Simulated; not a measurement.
An input:

Input:
```yaml
crystal:
  lattice:
    - [4.96307, 0.0, 0.0]
    - [0.0, 3.2851, 0.0]
    - [0.0, 0.0, 5.06618]
  atoms:
    - { symbol: Ta, position: [0.25, 0.0, 0.812] }
    - { symbol: Ta, position: [0.75, 0.0, 0.188] }
    - { symbol: Zr, position: [0.25, 0.5, 0.313] }
    - { symbol: Zr, position: [0.75, 0.5, 0.687] }
kpoints:
  mp_grid: { grid: [7, 10, 7] }
hamiltonian:
  xc: r2scan
  pseudopotentials: { kind: paw }
scf:
  occupations: { method: gaussian, width: 0.1 }
relax:
  f_tol: 0.02
  max_steps: 150
  cell: {}
output: { eigenvalues: true }
```

Task: How many symmetry operations and irreducible k-points will the run report?

Result: 8 operations, 96 of 490 k-points.

Task: With a cutoff of 500 eV, how many plane waves at Γ?

Result: 2079.

It took around 4 core-minutes (rough) on shared server cores.

Space group Pmma. The start of the workflow was typed in or built on a structure type; neither database checked (COD, Materials Project) lists it. Its standing as an ambient phase is unchecked. Symmetry was held in the r²SCAN relaxation; whether a distortion lowers the energy is not shown. No spin polarisation was allowed. Its formation energy is positive at this level, so the cell may be metastable or incomplete. Spin–orbit coupling is left out wherever it is not named.

Potentials: the later of the program's two PAW sets.

The program is a plane-wave DFT code.
